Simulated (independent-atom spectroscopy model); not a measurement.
## TbFe₄Cu₃O₁₂: ion backscattering

Material: TbFe₄Cu₃O₁₂, density 6.128 g/cm³ (from a DFT-relaxed cell). Simulated ion backscattering from a thin film (Rutherford cross sections with L'Ecuyer screening, mean atomic weights, no energy loss or resonances); ideal resolution, and atoms about as light as the ion give no peak.

Conditions: 0.2 MeV ¹H ions, scattering angle 170°.

```
energy (keV)  assignment  relative intensity  kinematic factor  cross section (b/sr)
       155.7           O                19.2            0.7786                  2.08
       186.2          Fe                67.1            0.9309                  21.8
       187.8          Cu                62.4            0.9390                  27.0
       195.0          Tb               100.0            0.9752                   130
```

Task: How do the shares of the listed intensity compare with the atomic fractions?

Result: Tb: 40.2 % of the intensity, 5.0 % of the atoms; Fe: 27.0 % of the intensity, 20.0 % of the atoms; Cu: 25.1 % of the intensity, 15.0 % of the atoms; O: 7.7 % of the intensity, 60.0 % of the atoms. The Rutherford cross section grows roughly as Z².
